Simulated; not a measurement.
**How far is this FeGe from the hull?**

All numbers below come from an electronic-structure code, DFT PBE, scalar-relativistic, plane waves, PAW. All cells share a 420 eV cutoff and Γ-centred k meshes spaced at most about 0.3 Å⁻¹ (about 0.25 or finer for metals, 2π included). Spin is collinear in cells that carry moments; the others ran without spin or lost their moments.

Energies over the elements count from the elements' standard structures at the same level, with no fitted energy shifts.

All energies are static (0 K, no zero-point motion). Another magnetic order may lie lower.

The competitors are the elements and 6 reference phases of this chemical system (from databases or known types: Fe13Ge3, Fe2Ge, Fe3Ge, Fe3Ge2, FeGe, FeGe2), relaxed at the same level; other known phases may be missing.

The candidate was reached from: random cell.

Space group Pm-3m (No. 221). a = 2.894 Å, b = 2.894 Å, c = 2.894 Å, α = 90.00°, β = 90.00°, γ = 90.00°
```
atom  site  symmetry       x       y       z
  Fe    1a      m-3m  0.0000  0.0000  0.0000
  Ge    1b      m-3m  0.5000  0.5000  0.5000
```

Task: Where does it stand against these competitors?

Result: Not the lowest form: another structure of the same formula lies lower. Its formation energy is 0.018 eV/atom. The lowest competing phase at this composition is this:

```csv
phase,space group,source,share of atoms,ΔE_f (eV/atom)
FeGe,P6/mmm (No. 191),Materials Project,1.0000,-0.122
```

The candidate lies 140 meV/atom above this phase. The candidate matches no cell in the subsets of the Crystallography Open Database and the Materials Project at hand. It is metastable at best. Whether it is a true minimum wasn't tested by phonons. The Crystallography Open Database lists this formula in another space group (No. 198). It has the caesium chloride type.
